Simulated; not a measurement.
A run. Input:

Input:
```yaml
crystal:
  lattice:
    - [4.1240530235, 0.0, 0.0]
    - [-2.0620265118, 3.5715346849, 0.0]
    - [0.0, 0.0, 6.8296286761]
  atoms:
    - { symbol: Zn, position: [0.0, 0.0, 0.0011746055] }
    - { symbol: Cd, position: [0.6666666667, 0.3333333333, 0.4933736571] }
    - { symbol: Se, position: [0.6666666667, 0.3333333333, 0.109325282] }
    - { symbol: Se, position: [0.0, 0.0, 0.6441364554] }
kpoints:
  mp_grid: { grid: [8, 8, 4] }
  band_path:
    path:
      - [[0.0, 0.0, 0.0], [0.5, 0.0, 0.0], [0.3333333333, 0.3333333333, 0.0], [0.0, 0.0, 0.0], [0.0, 0.0, 0.5], [0.5, 0.0, 0.5], [0.3333333333, 0.3333333333, 0.5], [0.0, 0.0, 0.5]]  # Γ-M-K-Γ-A-L-H-A
      - [[0.5, 0.0, 0.5], [0.5, 0.0, 0.0]]  # L-M
      - [[0.3333333333, 0.3333333333, 0.5], [0.3333333333, 0.3333333333, 0.0]]  # H-K
      - [VBM, CBM]
    npoints: 12
basis: { xc_grid: 2 }
hamiltonian:
  xc: pbesol
  pseudopotentials: { kind: paw }
scf:
  n_extra_bands: 8
  convergence: { dr2_threshold: 0.0000000001 }
  occupations: { method: fixed }
checkpoint: { write: static.run }
output:
  forces: true
  stress: true
  eigenvalues: true
  cutoff_correction: 700 eV
  dos:
    e_range: [-15.0, 12.0]
    de: 0.05
    nscf_kmesh: { grid: [12, 12, 6] }
    projected: { site_lists: { cell: [Cd, Se, Zn] } }
```

Output (shortened):

```
Pseudopotential: Zn, paw, valence charge 12
Pseudopotential: Cd, paw, valence charge 20
Pseudopotential: Se, paw, valence charge 16
Functional definition: PBEsol
Crystal: 4 atoms, lattice volume = 100.595 Å³
Basis set: ecut = 420 eV, 1967 PW (Γ), exchange–correlation on 60×60×96 points (8 copies of the dense FFT grid, shifted against one another)
Bands: 40, of which v1, the nominal top of the filled ones, is band 32 counted from 1 (31 counted from 0)
Symmetry: 6 space group operations
Space group: P3m1 (ITA 156), of the structure as read, at distance tolerance 4.7e-5 Å
k-points: 35 of 256 (time reversal used)
SCF iter   1: F=—  HF=-22315.760032 eV  |F-HF|=—  |Δ(HF+E_count)|=         —  Δρ=3.92e-3  dr2=1.81e-2  ethr=1.77e-3  ⟨swp⟩=5.0  Hψ=4437  notcnv=0  defer=209
preconditioner: auto → Resta (q_TF=auto, 2.530 Å⁻¹)
SCF iter   2: F=—  HF=-22315.755586 eV  |F-HF|=—  |Δ(HF+E_count)|=   4.45e-3  Δρ=1.48e-3  dr2=3.57e-3  ethr=2.82e-5  ⟨swp⟩=2.1  Hψ=2321  notcnv=0  defer=210
SCF iter   3: F=—  HF=-22315.754991 eV  |F-HF|=—  |Δ(HF+E_count)|=   5.95e-4  Δρ=8.26e-4  dr2=7.26e-4  ethr=5.58e-6  ⟨swp⟩=2.0  Hψ=1778  notcnv=0  defer=210
SCF iter   4: F=—  HF=-22315.754938 eV  |F-HF|=—  |Δ(HF+E_count)|=   5.31e-5  Δρ=3.66e-4  dr2=1.27e-4  ethr=1.13e-6  ⟨swp⟩=2.0  Hψ=1841  notcnv=0  defer=210
SCF iter   5: F=—  HF=-22315.754970 eV  |F-HF|=—  |Δ(HF+E_count)|=   3.23e-5  Δρ=1.39e-4  dr2=2.78e-5  ethr=1.99e-7  ⟨swp⟩=2.0  Hψ=1695  notcnv=0  defer=147
SCF iter   6: F=—  HF=-22315.754982 eV  |F-HF|=—  |Δ(HF+E_count)|=   1.17e-5  Δρ=4.46e-5  dr2=2.32e-6  ethr=4.34e-8  ⟨swp⟩=2.0  Hψ=1841  notcnv=0  defer=98
SCF iter   7: F=—  HF=-22315.754989 eV  |F-HF|=—  |Δ(HF+E_count)|=   6.94e-6  Δρ=1.86e-5  dr2=3.47e-7  ethr=3.63e-9  ⟨swp⟩=2.0  Hψ=2282  notcnv=0  defer=98
SCF iter   8: F=—  HF=-22315.754989 eV  |F-HF|=—  |Δ(HF+E_count)|=   5.96e-7  Δρ=4.78e-6  dr2=2.90e-8  ethr=5.42e-10  ⟨swp⟩=2.0  Hψ=1920  notcnv=0  defer=98
SCF iter  11: F=-22315.754989 eV  HF=-22315.754989 eV  |F-HF|=7.28e-12  |Δ(HF+E_count)|=  1.82e-10  Δρ=1.32e-7  dr2=1.94e-11  ethr=1.00e-12  ⟨swp⟩=9.7  Hψ=7210  notcnv=0
SCF 1 converged in 11 iterations: F = -22315.754989 eV  dr2 = 1.94e-11
NSCF: frozen V_eff on 34 k-points
NSCF: frozen V_eff on 34 k-points
NSCF: frozen V_eff on 34 k-points
NSCF: frozen V_eff on 2 k-points
NSCF: frozen V_eff on 4 k-points
NSCF: frozen V_eff on 4 k-points
NSCF: frozen V_eff on 4 k-points
NSCF: frozen V_eff on 4 k-points
NSCF: frozen V_eff on 4 k-points
NSCF: frozen V_eff on 4 k-points
NSCF: frozen V_eff on 124 k-points
NSCF: frozen V_eff on 100 k-points
SCF converged after 11 iterations
Free energy (F): -22315.754989 eV
Harris-Foulkes:  -22315.754989 eV  (|F-HF|=7.28e-12)
Internal energy: -22315.754989 eV  (E = F + TS)
E sigma→0 (E₀):  -22315.754989 eV
Estimated correction to a cutoff of 700 eV: -0.005483 eV
Fermi energy:    7.304646 eV
--- Per-component energies (eV) ---
  E_band       = -1271.865905
  E_kinetic    = 873.853447
  E_local      = -10784.304399  (includes V_loc(G=0)·N_el)
  E_nonlocal   = -533.017650
  E_hartree    = 5071.027189
  E_xc         = -517.526066
  E_vxc        = -469.422017  (∫ρ·V_xc dr)
  E_paw        = -9541.067647  (= ΣΔE_a)
  E_vpaw       = -501.028254  (= ΣTr[D̂ρ^β])
  E_aug_tail   = -0.001486  (compensation charges beyond the density's cutoff)
  E_ewald      = -6887.874593
  E_core_change = 3.156215  (= ΣΔE_core)
  E_smearing   =  0.000000  (= −TS)
  E_closure    = 0.000000  (closes the sum)
  Σ components = -22315.754989   (vs F -22315.754989, Δ=0.00e0)
  [band-id]    e_kinetic+e_local+e_nonlocal+2·e_hartree+e_vxc+e_vpaw+e_augmentation_tail = -1271.865980   (vs E_band -1271.865905, Δ=-7.54e-5)
--- Forces (eV/Å), atoms counted from 1 ---
  atom   1  Zn     0.00000000     0.00000000    -0.00008012
  atom   2  Cd     0.00000000     0.00000000    -0.00015001
  atom   3  Se     0.00000000     0.00000000    -0.00174761
  atom   4  Se     0.00000000     0.00000000     0.00197788
  max |Σ_I F_I| component: 1.39e-7 eV/Å
--- Stress (GPa, compression-positive) ---
       -0.002884       0.000000       0.000000
        0.000000      -0.002884       0.000000
        0.000000       0.000000       0.005482
  P = ⅓ Tr σ = -0.0001 GPa (-0.001 kbar)
--- Band table (eV; the first three rows and the last of 35) ---
  k-point 0: bands = ["-94.3138", "-55.4152", "-55.4152", "-55.4114", "-39.7819", "-39.7819", "-39.7770", "-39.7751", "-39.7751", "-39.4928", "-39.4844", "-39.4844", "-39.4662", "-39.4662", "-5.8137", "-5.1651", "-0.6986", "-0.6986", "-0.5013", "-0.3567", …
  k-point 1: bands = ["-94.3138", "-55.4152", "-55.4152", "-55.4114", "-39.7819", "-39.7819", "-39.7770", "-39.7751", "-39.7751", "-39.4928", "-39.4844", "-39.4844", "-39.4662", "-39.4662", "-5.7466", "-5.2433", "-0.6988", "-0.6988", "-0.5694", "-0.3577", …
  k-point 2: bands = ["-94.3138", "-55.4152", "-55.4152", "-55.4114", "-39.7819", "-39.7819", "-39.7770", "-39.7751", "-39.7751", "-39.4928", "-39.4844", "-39.4844", "-39.4662", "-39.4662", "-5.6474", "-5.3536", "-0.6991", "-0.6991", "-0.6331", "-0.3587", …
  k-point 34: bands = ["-94.3138", "-55.4156", "-55.4154", "-55.4114", "-39.7818", "-39.7818", "-39.7769", "-39.7751", "-39.7751", "-39.4928", "-39.4844", "-39.4844", "-39.4662", "-39.4661", "-5.0910", "-5.0364", "-0.6107", "-0.4734", "-0.4166", "-0.3535", …
```

Cost: roughly 70 core-seconds on shared cores.

The workflow started from a Materials Project entry (that database holds measured and hypothetical structures alike); the Crystallography Open Database copy checked does not list it. Whether it is the stable phase at ambient conditions was not checked. Symmetry was held in the PBEsol relaxation; of distortions, only those at the zone centre were tested. Spin–orbit coupling is left out wherever it is not named.

Potentials: the later of the program's two PAW sets.

The program is a plane-wave DFT code.
